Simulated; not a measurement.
## H2Se: reading a single point

```
H Se
1.0
     0.00000    2.99951    2.99951
     2.99951    0.00000    2.99951
     2.99951    2.99951    0.00000
H Se
2 1
Direct
  0.25000 0.25000 0.25000
  0.75000 0.75000 0.75000
  0.00000 0.00000 0.00000
```

Level: PBE, no spin polarisation; 420 eV; 10×10×10 Γ-centred mesh; fermi-dirac occupations (width 0.1 eV); the program, fixed geometry.

Q: What happens at the Fermi level?

A: It is a metal, with about 1.1 states/eV a cell as the mean within 0.25 eV of the Fermi level, mostly Se p (86 %) and H s (14 %).

Q: What do density and ELF say about some of the short contacts?

A: H–Se at 2.60 Å: least valence density 0.14 e/Å³ and ELF 0.39 there. H–H at 3.00 Å: least valence density 0.05 e/Å³ and ELF 0.06 there. Both are smooth PAW fields, read partly inside the augmentation spheres.

Q: Give the Bader charges.

A: Bader charges in e: H +0.04, Se -0.09. In the mean H gives up most and Se takes most.

Q: Is it stable against the elements?

A: 1.35 eV an atom against the elements' usual phases (free molecules for gases, crystals otherwise, with no correction for O₂ or N₂), so at this geometry it isn't bound against them. Relaxing would lower it.

Q: Is the cell too large or too small?

A: The pressure is -12.9 GPa (compression positive), so with the atoms held at these fractions the cell would first shrink.

Origin: a known structure type with other elements, at an estimated volume, so it need not be a known compound. Caveats: many states at the Fermi level without spin polarisation, so a magnetic state may lie lower.

Cost: the run behind this (3 atoms in its input) took 14 s on one thread (processor not recorded). The program was a development build.
